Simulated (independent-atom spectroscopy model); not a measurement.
**Th₂CuP₃O₁₂: electron-excited X-ray lines**

Material: Th₂CuP₃O₁₂, density 5.283 g/cm³ (from a DFT-relaxed cell). Calculated thin-foil intensities (RBEB ionisation, xraylib yields and rates) for an ideal detector. Only a fixed set of main lines is modelled (Kα, Kβ; from Sc Lℓ, Lη, Lα, Lβ1-4,6,15, Lγ1-3; from Gd Mα and Mβ, which are rough), and Siegbahn partners within 80 eV are merged at their weighted mean. Lines under 0.5 % are left out.

Input settings:

```yaml
task: "edx"
elements: ["Th", "Cu", "P", "O"]
counts: [2, 1, 3, 12]
density: 5.283   # g/cm^3
beam_energy: 100.0   # keV
range_end: 20   # keV
```

Conditions: 100 keV beam, spectrum up to 20 keV.

Peaks as energy (keV) (assignment, relative intensity): 0.525 (O Kα1,2, 100.0), 0.811 (Cu Lℓ, 0.99), 0.929 (Cu Lα1,2, 15.9), 0.949 (Cu Lβ1, 4.1), 1.022 (Cu Lβ3,4, 0.80), 2.010 (P Kα1,2, 41.9), 2.136 (P Kβ1,3, 1.9), 2.996 (Th Mα1,2, 55.0), 3.147 (Th Mβ, 32.0), 8.041 (Cu Kα1,2, 13.2), 8.905 (Cu Kβ1,3, 1.8), 11.118 (Th Lℓ, 1.3), 12.809 (Th Lα2, 2.2), 12.968 (Th Lα1, 19.6), 15.619 (Th Lβ2,15, 4.5), 15.641 (Th Lβ4, 0.91), 16.202 (Th Lβ1, 6.7), 16.426 (Th Lβ3, 0.83), 18.980 (Th Lγ1, 1.5).

Problem. How do the shares of the listed intensity compare with the atomic fractions?

Solution. Th: 40.8 % of the intensity, 11.1 % of the atoms; O: 32.8 % of the intensity, 66.7 % of the atoms; P: 14.3 % of the intensity, 16.7 % of the atoms; Cu: 12.1 % of the intensity, 5.6 % of the atoms. Ionisation cross sections and fluorescence yields differ from line to line.
